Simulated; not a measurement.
## Computed properties of CaO

CaO:
```
CELL_PARAMETERS angstrom
      0.00000     2.62168     2.62168
      2.62168     0.00000     2.62168
      2.62168     2.62168     0.00000
ATOMIC_POSITIONS crystal
  Ca 0.00000 0.00000 0.00000
  O  0.25000 0.25000 0.25000
```

Space group F-43m (No. 216), zinc blende; conventional cell a = b = c = 5.2434 Å, α = β = γ = 90.00°.

Method: plane-wave PAW PBE. The cell and atoms are relaxed at this level. Other levels are named where they apply.

**Cell and energy**

| Property | Result |
|---|---|
| Volume per atom | 18.02 Å³ |
| Density | 2.58 g/cm³ |
| Formation energy from the elements (no fitted shifts) | -266 kJ/mol-atom |

**Electronic structure**

| Quantity | Value |
|---|---|
| Band gap | 3.28 eV (indirect) |
| Valence-band maximum | at W |
| Conduction-band minimum | at Γ |
| Smallest direct gap on the standard path | 3.87 eV |
| Electron effective mass | 0.43 mₑ (isotropic) |

**Mechanics**

| Quantity | Value |
|---|---|
| Bulk modulus (Birch–Murnaghan fit) | 75.8 GPa |
| Pressure derivative B′ | 4.1 |

The start of the workflow was typed in or built on a structure type; neither database checked (COD, Materials Project) lists it. It is not the phase usual at ambient conditions (space group No. 225). The PBE relaxation kept the symmetry of its start; its stability against distortions is not shown here. The references are the lowest solids computed at this level, not always the standard phases (solids in place of the gases).

Potentials: the earlier of the program's two PAW sets.
